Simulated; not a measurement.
# RaTe in the NiAs-type structure

Method: PBEsol, scalar-relativistic; no spin polarisation; PAW, 600 eV, Γ-centred 6×6×4 mesh, 0.05 eV Gaussian smearing. The datasets are the program's generated set soft_2.

```yaml
crystal:
  lattice:
    - [4.94238, 0.00000, 0.00000]
    - [-2.47119, 4.28023, 0.00000]
    - [0.00000, 0.00000, 8.68580]
  atoms:
    - { symbol: Ra, position: [0.00000, 0.00000, 0.00000] }
    - { symbol: Ra, position: [0.00000, 0.00000, 0.50000] }
    - { symbol: Te, position: [0.33333, 0.66667, 0.25000] }
    - { symbol: Te, position: [0.66667, 0.33333, 0.75000] }
```

This is a trial structure: the heavier alkaline earths' oxides and chalcogenides take the rock-salt structure.

**Question.** Which orbitals make up the states within about 0.6 eV of the valence edge?

**Answer.** Te 5p 96 % (shares among the projected shells); the gap is 1.83 eV. The projected shells catch only 3 % of the states at the conduction edge, which lie mostly on empty orbitals that aren't projected.

Density of states (tetrahedra, averaged over 0.3 eV; states/eV per cell of 4 atoms; energy in eV from the Fermi level; projections on Löwdin-orthogonalised atomic orbitals, summed over sites):

| E | total | Te 5p | Ra 7s | Ra 6p | Te 5s | Ra 6s |
| --- | --- | --- | --- | --- | --- | --- |
| -3.40 | 0.0 | 0.0 | 0.0 | 0.0 | 0.0 | 0.0 |
| -3.10 | 0.4 | 0.3 | 0.1 | 0.0 | 0.0 | 0.0 |
| -2.80 | 3.1 | 2.3 | 0.7 | 0.0 | 0.0 | 0.0 |
| -2.50 | 4.8 | 3.7 | 0.8 | 0.1 | 0.1 | 0.0 |
| -2.20 | 4.8 | 4.0 | 0.5 | 0.1 | 0.0 | 0.0 |
| -1.90 | 7.3 | 6.7 | 0.1 | 0.1 | 0.0 | 0.0 |
| -1.60 | 11.0 | 10.1 | 0.1 | 0.3 | 0.0 | 0.0 |
| -1.30 | 8.0 | 7.4 | 0.0 | 0.2 | 0.0 | 0.0 |
| -1.00 | 0.6 | 0.6 | 0.0 | 0.0 | 0.0 | 0.0 |
| -0.70 | 0.0 | 0.0 | 0.0 | 0.0 | 0.0 | 0.0 |
| -0.40 | 0.0 | 0.0 | 0.0 | 0.0 | 0.0 | 0.0 |
| -0.10 | 0.0 | 0.0 | 0.0 | 0.0 | 0.0 | 0.0 |
| 0.20 | 0.0 | 0.0 | 0.0 | 0.0 | 0.0 | 0.0 |
| 0.50 | 0.0 | 0.0 | 0.0 | 0.0 | 0.0 | 0.0 |
| 0.80 | 0.0 | 0.0 | 0.0 | 0.0 | 0.0 | 0.0 |
| 1.10 | 0.6 | 0.0 | 0.0 | 0.0 | 0.0 | 0.0 |
| 1.40 | 2.0 | 0.0 | 0.0 | 0.0 | 0.0 | 0.0 |
| 1.70 | 2.1 | 0.0 | 0.1 | 0.0 | 0.0 | 0.0 |
| 2.00 | 3.1 | 0.1 | 0.3 | 0.0 | 0.1 | 0.0 |
| 2.30 | 4.9 | 0.2 | 0.7 | 0.0 | 0.1 | 0.0 |
| 2.60 | 3.3 | 0.1 | 0.4 | 0.0 | 0.0 | 0.0 |
| 2.90 | 5.7 | 0.2 | 0.7 | 0.0 | 0.1 | 0.0 |
| 3.20 | 5.2 | 0.2 | 0.9 | 0.0 | 0.1 | 0.0 |
| 3.50 | 5.3 | 0.3 | 1.0 | 0.0 | 0.1 | 0.0 |
| 3.80 | 4.7 | 0.3 | 0.9 | 0.0 | 0.1 | 0.0 |
| 4.10 | 5.5 | 0.2 | 0.7 | 0.0 | 0.0 | 0.0 |
| 4.40 | 4.5 | 0.1 | 0.3 | 0.0 | 0.0 | 0.0 |
| 4.70 | 7.0 | 0.2 | 0.4 | 0.0 | 0.0 | 0.0 |
| 5.00 | 5.3 | 0.2 | 0.3 | 0.0 | 0.0 | 0.0 |

Formal charges Ra²⁺, Te²⁻ balance and leave closed shells on every ion, so a band insulator is expected, and the gap is 1.83 eV.

Kohn–Sham gaps of semilocal functionals lie under measured ones, often by a third or more. No spin–orbit coupling, a notable omission for heavy elements.

Cost: the PBEsol single point behind this (4 atoms in its input) took 57 s of wall time on 4 threads (processor not recorded). Command: `dft run input.yaml --threads 4 --pin off --max-ram 4096MiB --backend cpu --events-out ev --progress --plain --runs-dir out`. The program was a development build.
